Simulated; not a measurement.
Mo$_{2}$CO$_{2}$:
```
CELL_PARAMETERS angstrom
      3.09370     0.00000     0.00000
     -1.54685     2.67922     0.00000
      0.00000     0.00000    35.00000
ATOMIC_POSITIONS crystal
  O  0.33333 0.66667 0.43618
  Mo 0.66667 0.33333 0.46810
  C  0.00000 0.00000 0.50000
  Mo 0.33333 0.66667 0.53190
  O  0.66667 0.33333 0.56382
```
The layer is periodic in x and y and isolated along z.

Relaxed with PBE. Special points in fractions of this cell's reciprocal vectors: Γ (0.000, 0.000, 0.000); M (0.500, 0.000, 0.000); K (0.333, 0.333, 0.000).

Question: List the band energies nearest the Fermi level at these points for PBE with spin–orbit coupling (plane waves, PAW).

Answer: In eV from the Fermi level; about four levels below and three above (degenerate sets whole), none deeper than 8.9 eV; points with the same levels are listed once.

| k | below | above |
|---|---|---|
| Γ | -2.19 -2.19 -0.54 -0.54 | 0.32 0.32 0.34 0.34 |
| M | -2.70 -2.70 -2.17 -2.17 | 0.29 0.29 0.34 0.34 |
| K | -0.45 -0.45 -0.44 -0.44 | 1.44 1.44 1.57 1.57 |

Space group P-3m1 (M2XT2 MXene (fcc sites)-type). The layer was typed in or built on a layer type; whether it exists free-standing was not checked. The PBE relaxation kept the symmetry of its start; its stability against distortions is not shown here. No spin polarisation was allowed. No Hubbard U is applied.

Potentials: the later of the program's two PAW sets.
